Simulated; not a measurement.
A starting guess for Na:

```yaml
crystal:
  lattice:
    - [-2.11500, 2.11500, 2.11500]
    - [2.11500, -2.11500, 2.11500]
    - [2.11500, 2.11500, -2.11500]
  atoms:
    - { symbol: Na, position: [0.00000, 0.00000, 0.00000] }
```

### Question
What pressure does PBE+D3(BJ) in a plane-wave PAW code find here?

### Answer
-0.8 GPa.

### Question
Cell and atoms are relaxed under the start's symmetry. What changes?

### Answer
The volume shrinks by 10.5 % and the energy changes by -11 meV/atom; space group Im-3m. Structure at the end of this first relaxation, on a coarse k-mesh:
```yaml
crystal:
  lattice:
    - [-2.03799, 2.03799, 2.03799]
    - [2.03799, -2.03799, 2.03799]
    - [2.03799, 2.03799, -2.03799]
  atoms:
    - { symbol: Na, position: [0.00000, 0.00000, 0.00000] }
```

The cell was relaxed with PBE+D3(BJ) under the symmetry of its start. The pairwise dispersion correction was not fitted to metals.

Potentials: the later of the program's two PAW sets.
